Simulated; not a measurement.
YN (rock salt, Fm-3m) at seven volumes, the unnamed program at the PBE level (PAW), scaled uniformly. One row is withheld.

```json
[
 {"V (Å³/atom)": "13.434", "P (GPa)": "18.32"},
 {"V (Å³/atom)": "13.876", "P (GPa)": "11.23"},
 {"V (Å³/atom)": "14.319", "P (GPa)": "5.18"},
 {"V (Å³/atom)": "14.762", "P (GPa)": "0.00"},
 {"V (Å³/atom)": "15.205", "P (GPa)": "-4.42"},
 {"V (Å³/atom)": "15.648", "P (GPa)": "?"},
 {"V (Å³/atom)": "16.091", "P (GPa)": "-11.44"}
]
```

**Question.** Fit the shown pressures and predict the withheld one.

**Answer.** P = (3/2)B₀(x^(7/2) − x^(5/2))[1 + (3/4)(B′ − 4)(x − 1)] with x = (V₀/V)^(2/3). Least squares on the six rows gives V₀ = 14.762 Å³/atom, B₀ = 159 GPa, B′ = 4.22. At V = 15.648, x = 0.9619 and P = -8.20 GPa. The run itself gave -8.21 GPa.

The PBE relaxation kept the symmetry of its start. No spin polarisation was allowed.

Potentials: the earlier of the program's two PAW sets.
